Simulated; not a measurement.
ThSc3

Method: PBEsol, scalar-relativistic; no spin polarisation; PAW, 420 eV, Γ-centred 10×10×10 mesh, 0.05 eV Gaussian smearing; PAW files: the program's generated set soft_2.

```
CELL_PARAMETERS angstrom
-2.36735 2.36735 4.52810
2.36735 -2.36735 4.52810
2.36735 2.36735 -4.52810
ATOMIC_POSITIONS crystal
Sc 0.75000 0.25000 0.50000
Sc 0.25000 0.75000 0.50000
Sc 0.50000 0.50000 0.00000
Th 0.00000 0.00000 0.00000
```

The chain of runs began from a structure of the Materials Project database, expanded in volume; all values here are this work's own. Such entries can be computed or ordered models and not known phases.

Cell and atoms are those of this level's equilibrium.

Path: Γ–X–P–N–Γ–M–S | S0–Γ | X–R | G–M, with Γ = (0.000, 0.000, 0.000), X = (0.000, 0.000, 0.500), P = (0.250, 0.250, 0.250), N = (0.000, 0.500, 0.000), M = (0.500, 0.500, -0.500), S = (0.318, 0.682, -0.318), S0 = (-0.318, 0.318, 0.318), R = (-0.137, 0.137, 0.500), G = (0.500, 0.500, -0.137) in reciprocal vectors of the calculation's cell.

Levels between -5 and 3 eV from the Fermi level at the path's named points:
```tsv
point	below E_F (eV)	above E_F (eV)
Γ	-1.98 -1.41 -1.11 -0.37 -0.28 -0.28	0.72 0.72 1.26 1.56 1.56 1.87 2.22 2.22 2.37 2.45 2.95 2.95 2.98
X	-2.40 -2.34 -1.34 -0.84 -0.09	0.09 0.34 0.47 1.14 1.26 1.39 1.66 1.74 1.76 1.79 1.97 2.47 2.48 2.49 2.82
P	-2.37 -1.83 -1.83 -1.31 -0.29	0.61 0.61 0.89 1.12 1.33 1.37 1.37 1.58 1.58 1.70 1.89 2.31 2.67 2.67 2.74 2.98 2.98
N	-2.85 -2.02 -1.22 -0.27 -0.27 -0.17 -0.14 -0.05	0.09 0.91 0.93 1.17 1.62 1.86 1.88 2.73 2.77 2.87
M	-3.20 -2.38 -2.29 -1.50 -0.97 -0.97 -0.10	0.06 1.15 1.38 1.38 1.91 1.91 2.06 2.17 2.81 2.81
S and S0	-2.32 -2.04 -2.04 -1.04 -0.46 -0.07 -0.06	0.02 0.58 0.79 1.10 1.45 1.61 1.83 1.86 2.50 3.00
R and G	-2.28 -2.24 -1.39 -0.94 -0.20 -0.16	0.14 0.14 1.12 1.32 1.32 1.45 1.53 1.64 1.88 2.03 2.59 2.62 2.71 2.94
```

Problem. By these bands, is it a metal or an insulator, and if it has a gap, where are the band edges on this path?

Solution. A metal: bands cross the Fermi level.

The calculation's cell holds 45 valence electrons, an odd number. Without magnetic order each band takes two, so one stays part-filled and the crystal must be a metal. (Only strong correlation, outside this picture, could make a Mott insulator of it.)

It took about 100 core-seconds on a shared host.

For elements this heavy, spin–orbit coupling would shift levels and gaps; it isn't included here.
